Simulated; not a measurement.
**BeFeO3: a bulk modulus from differences**

It was reached by relaxing an invented guess, and it needn't be the stable form of this composition.

These are results of DFT PBE, scalar-relativistic, plane waves, PAW, not measurements. The final run on the 10-atom cell used 420 eV, a Γ-centred 12×12×2 mesh, 0.10 eV smearing and collinear spin.

```
Be Fe O
1.0
     2.73606    0.00000    0.00000
    -1.36803    2.36949    0.00000
     0.00000    0.00000   17.07271
Be Fe O
2 2 6
Cartesian
  1.3680 0.7898 12.8045
  0.0000 1.5797 4.2682
  0.0000 0.0000 8.5364
  0.0000 0.0000 0.0000
  1.3680 0.7898 9.5544
  1.3680 0.7898 16.0546
  0.0000 0.0000 12.8045
  0.0000 0.0000 4.2682
  0.0000 1.5797 7.5183
  0.0000 1.5797 1.0181
```

The cell was set to several volumes, with shape and atoms relaxed at each where symmetry leaves them free. Pressure is positive in compression, and energies count from the lowest row. No row has a gap on its mesh.

```
row  V (Å³/atom)  P (GPa)  ΔE (meV/atom)  largest moment (μB)
  1        9.740     1.63            4.7                 1.61
  2       10.072        ?              ?                    ?
  3       10.404     0.49            0.9                 1.62
  4       10.736     0.22            0.2                 1.62
  5       11.068     0.01            0.0                 1.62
  6       11.400    -0.06            0.0                 1.62
  7       11.732    -0.12            0.2                 1.62
  8       12.175    -0.17            0.6                 1.62
```

Question: Find B = −V·ΔP/ΔV from rows 4 and 6 and from rows 1 and 3, and from the two its slope B′ and its value B0 at zero pressure.

Answer: Rows 4 and 6 give −(10.736 + 11.400)/2 × (-0.06 − (0.22))/(11.400 − 10.736) = 4.7 GPa at a mean pressure of 0.08 GPa. Rows 1 and 3 give −(9.740 + 10.404)/2 × (0.49 − (1.63))/(10.404 − 9.740) = 17.3 GPa at a mean pressure of 1.06 GPa. So B′ = (17.3 − 4.7)/(1.06 − (0.08)) = 12.86 and B0 = 4.7 − 12.86 × (0.08) = 3.7 GPa. A third-order Birch–Murnaghan fit to all the energies gives B0 = 4.0 GPa and B′ = 20.1.

Question: Estimate the pressure and energy of row 2.

Answer: From row 5, V0 = 11.068 × (1 + (0.01)/3.7) = 11.098 Å³/atom. Murnaghan's form P = (B0/B′)·[(V0/V)^B′ − 1] gives (3.7/12.86) × [(11.098/10.072)^12.86 − 1] = 0.71 GPa; the computed pressure is 0.94 GPa, so the estimate is off by -0.23 GPa. The work of compression from row 3, with the mean of the two pressures, gives ΔE = 0.9 + (0.71 + 0.49)/2 × (10.404 − 10.072)/160.2 × 1000 = 2.1 meV/atom (1 eV/Å³ = 160.2 GPa); the computed value is 2.2 meV/atom. Its largest moment is 1.62 μB.

No dispersion correction is applied, so the spacing and binding between layers, chains or molecules are poorly described. In such compounds of Fe a zero gap at this level may well be an artefact, since no Hubbard U is applied. The magnetic state reached may not be the lowest. All volumes keep the k mesh of the relaxed cell. A structure relaxed within its symmetry needn't be a true minimum.

Run times: 9 of the runs behind this (inputs of 10 atoms; 1 unconverged or failed) lasted 89 s to 11 min of wall time each (median 4 min), on one thread of Arm Neoverse V1. Of these: PBE fixed-volume relaxation (7 runs), 3.5 to 5.6 min each; PBE cell relaxation, 11 min. Launch command: `dft run input.yaml --threads 1 --pin off --max-ram 2560MiB --backend cpu --events-out ev --progress --plain --runs-dir out`. This isn't a like-for-like benchmark. The hosts were shared with other jobs. The program was a development build.
